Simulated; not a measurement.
Fields on a plane of hypothetical CeO2 (CdI2 type)

```
CeO2
1.0
    3.59394     0.00000     0.00000
   -1.79697     3.11244     0.00000
    0.00000     0.00000     4.41041
Ce O
1 2
Direct
  0.00000   0.00000   0.00000
  0.33333   0.66667   0.20466
  0.66667   0.33333   0.79534
```

The slice is a (1 -1 0 0) plane (indices of the conventional cell) through the point (0.000, 0.000, 0.000) (fractional), spanned by u = [110] and v = [001] in vectors of this cell: u (3.59 Å) and v (4.41 Å, at 90° to u). It covers one period; positions are fractions (u, v).

Atoms on it: Ce at (0.00, 0.00).

Computed with r2SCAN+rVV10 (plane waves to 500 eV, PAW, scalar-relativistic). k mesh 11×11×8. Inside the PAW spheres the values are not all-electron values, and peaks at nuclei hang on which shells count as valence. CeO2 is run without spin polarisation. CeO2 was placed on the CdI2 prototype; in this space group it isn't among the measured cells at hand, so it is a hypothetical phase, unless it forms under other conditions; the measured ambient cells at hand have space group No. 225. CeO2 was relaxed with its symmetry unable to fall. The filling of the f shell was not checked against other fillings, so treat energies with care.

| v \ u | 0.00 | 0.10 | 0.20 | 0.30 | 0.40 | 0.50 | 0.60 | 0.70 | 0.80 | 0.90 |
|---|---|---|---|---|---|---|---|---|---|---|
| 0.88 | x | x | x | <2.0 | 4.7 | 6.5 | 4.7 | <2.0 | x | x |
| 0.75 | <2.0 | <2.0 | <2.0 | 4.8 | 7.5 | 8.0 | 7.5 | 4.8 | <2.0 | <2.0 |
| 0.62 | 4.4 | 5.0 | 6.5 | 8.2 | 9.3 | 9.7 | 9.3 | 8.2 | 6.5 | 5.0 |
| 0.50 | 6.7 | 7.0 | 7.9 | 9.0 | 9.8 | 10.2 | 9.8 | 9.0 | 7.9 | 7.0 |
| 0.38 | 4.4 | 5.0 | 6.5 | 8.2 | 9.3 | 9.7 | 9.3 | 8.2 | 6.5 | 5.0 |
| 0.25 | <2.0 | <2.0 | <2.0 | 4.8 | 7.5 | 8.0 | 7.5 | 4.8 | <2.0 | <2.0 |
| 0.12 | x | x | x | <2.0 | 4.7 | 6.5 | 4.7 | <2.0 | x | x |
| 0.00 | x | x | x | <2.0 | 3.0 | 5.8 | 3.0 | <2.0 | x | x |

Values: electrostatic potential energy of an electron, from the cell's mean, in eV. Points within 1 Å of a nucleus are blanked (x), as the pseudised field means little there. Values under 2 eV are set to 2. The zero, the cell's mean, hangs on the PAW cores.

```tsv
v \ u	0.00	0.15	0.30	0.45	0.60	0.75	0.90
0.88	0.4	0.3	-0.4	-0.6	-0.6	-0.2	0.4
0.75	-0.3	-0.5	-0.8	-0.6	-0.7	-0.8	-0.4
0.62	-1.4	-1.5	-1.3	-1.1	-1.1	-1.4	-1.5
0.50	-1.9	-1.8	-1.6	-1.5	-1.5	-1.7	-1.9
0.38	-1.4	-1.5	-1.3	-1.1	-1.1	-1.4	-1.5
0.25	-0.3	-0.5	-0.8	-0.6	-0.7	-0.8	-0.4
0.12	0.4	0.3	-0.4	-0.6	-0.6	-0.2	0.4
0.00	-3.0	0.4	-0.2	-0.8	-0.7	0.1	-0.4
```

Values: log₁₀ of the valence density in e/Å³. The scale is logarithmic, as a density can span decades between atoms and voids; values under 0.001 e/Å³ are set to 0.001. The -3.0 at the Ce nucleus is such a clipped value: the pseudised density is negative there, which is an artefact and no sign of a low true density. Other points close to Ce are not physical densities either.
